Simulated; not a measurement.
# How far is this HfSn₃O₈ from the hull?

Theory: DFT PBE, scalar-relativistic, plane waves, PAW. Settings: cutoff 420 eV, Γ-centred meshes spaced at most about 0.3 Å⁻¹ (2π included), Gaussian smearing. No spin polarisation.

The zero of energy is the elements' standard structures at the same level (O₂ as a molecule); no fitted shifts are applied. The references include grey tin.

All energies are static (0 K, no zero-point motion). These runs have no spin–orbit coupling, which can matter for Hf.

The competitors are the elements and 11 reference phases of this chemical system (from databases or known types, among them Hf3Sn, Hf5Sn3, Hf5Sn4, HfO2, HfSn, HfSn2, Sn2O, Sn3O), relaxed at the same level; other known phases may be missing.

The candidate was reached from: Hf and Sn ordered on fluorite sites.

```cif
data_structure
_symmetry_space_group_name_H-M 'P4/mmm'
_symmetry_Int_Tables_number 123
_cell_length_a 3.6303
_cell_length_b 3.6303
_cell_length_c 10.2654
_cell_angle_alpha 90.000
_cell_angle_beta 90.000
_cell_angle_gamma 90.000
_cell_volume 135.29
loop_
_atom_site_label
_atom_site_type_symbol
_atom_site_symmetry_multiplicity
_atom_site_Wyckoff_symbol
_atom_site_fract_x
_atom_site_fract_y
_atom_site_fract_z
_atom_site_occupancy
Hf1 Hf 1 b 0.00000 0.00000 0.50000 1
Sn1 Sn 1 a 0.00000 0.00000 0.00000 1
Sn2 Sn 2 h 0.50000 0.50000 0.25042 1
O1 O 4 i 0.50000 0.00000 0.12545 1
O2 O 4 i 0.00000 0.50000 0.37599 1
```

Question: Where does it stand against these competitors?

Answer: Not stable. Its formation energy is -1.848 eV/atom. The lowest competing mixture at this composition is this:

```
phase         space group             source  share of atoms  ΔE_f (eV/atom)
 HfO2     P2_1/c (No. 14)  Materials Project          0.2500          -3.461
 SnO2  P4_2/mnm (No. 136)  Materials Project          0.7500          -1.612
```

The mixture lies at -2.074 eV/atom, and the candidate lies 0.23 eV/atom above it. The candidate matches no cell in the subsets of the Crystallography Open Database and the Materials Project at hand. A phase this far over the hull is unlikely to be made.
